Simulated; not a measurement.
# Convergence notes, G0W0 on Ca₂TeS (ordering on rocksalt)

Ca₂TeS as one 4-atom ordering (P4/mmm) on the rocksalt lattice, relaxed with r2SCAN; one-shot G0W0 without spin-orbit coupling. No spin polarisation. The prototype was imposed, so other structures may be more stable.

```cif
data_structure
_symmetry_space_group_name_H-M 'P4/mmm'
_symmetry_Int_Tables_number 123
_cell_length_a 4.2973
_cell_length_b 4.2973
_cell_length_c 6.0769
_cell_angle_alpha 90.000
_cell_angle_beta 90.000
_cell_angle_gamma 90.000
_cell_volume 112.22
loop_
_atom_site_label
_atom_site_type_symbol
_atom_site_symmetry_multiplicity
_atom_site_Wyckoff_symbol
_atom_site_fract_x
_atom_site_fract_y
_atom_site_fract_z
_atom_site_occupancy
S1 S 1 a 0.00000 0.00000 0.00000 1
Ca1 Ca 1 b 0.00000 0.00000 0.50000 1
Te1 Te 1 d 0.50000 0.50000 0.50000 1
Ca2 Ca 1 c 0.50000 0.50000 0.00000 1
```

Gaps are read over the mesh points alone. G0W0 values are finite-basis, finite-mesh values.

| start | potentials | frequency model | mesh | empty bands | screening cutoff (eV) | Kohn-Sham gap (eV) | G0W0 gap (eV) | rough cost |
| --- | --- | --- | --- | --- | --- | --- | --- | --- |
| PBE | PAW | contour deformation | 4×4×2 | 182 | 80 | 1.77 | 3.13 | 80 core-seconds |
| PBE | PAW | contour deformation | 4×4×2 | 422 | 140 | 1.77 | 3.27 | 7 core-minutes |
| PBE | PAW | contour deformation | 4×4×2 | 775 | 210 | 1.77 | 3.32 | 30 core-minutes |
| HSE06 | PAW | contour deformation | 4×4×2 | 422 | 140 | 2.65 | 3.62 | 16 core-minutes |
| LDA | PAW | contour deformation | 4×4×2 | 422 | 140 | 1.64 | 3.18 | 6 core-minutes |
| r2SCAN | PAW | contour deformation | 4×4×2 | 422 | 140 | 2.19 | 3.52 | 7 core-minutes |
| PBE | PAW | Godby-Needs pole | 4×4×2 | 422 | 140 | 1.77 | 3.25 | 7 core-minutes |
| PBE | PAW | contour deformation | 4×4×4 | 182 | 80 | 1.78 | 3.16 | 2.5 core-minutes |
| PBE | norm-conserving | contour deformation | 4×4×2 | 422 | 140 | 1.77 | 3.21 | 13 core-minutes |

The quasiparticle gap on this mesh is 3.32 eV (direct at Γ), against 1.77 eV from PBE: +1.55 eV. Renormalisation factors Z lie between 0.73 and 0.79.

Raising bands and cutoff together moves the gap by +0.14 eV (80 to 140 eV), then +0.05 eV (140 to 210 eV); the last step is still large, so the basis limit isn't reached. Starting from HSE06 (2.65 eV against PBE's 1.77 eV) gives 3.62 eV, +0.35 eV from G0W0@PBE at the same screening cutoff. Starting from LDA (1.64 eV against PBE's 1.77 eV) gives 3.18 eV, -0.09 eV from G0W0@PBE at the same screening cutoff. Starting from r2SCAN (2.19 eV against PBE's 1.77 eV) gives 3.52 eV, +0.25 eV from G0W0@PBE at the same screening cutoff. The Godby-Needs plasmon pole differs from contour deformation by -0.02 eV. A 4×4×4 mesh in place of 4×4×2 changes the opening over PBE by +0.02 eV (the gap on the mesh by +0.03 eV). Norm-conserving potentials (wave cutoff 1120 eV against 420 eV) shift the quasiparticle gap by -0.06 eV and the PBE gap by 0.00 eV. r2SCAN runs take a wave cutoff of 500 eV.

Hardware for the timed runs behind this: 2 threads of Arm Neoverse V1. The hosts were shared with other jobs. The program was a development build.
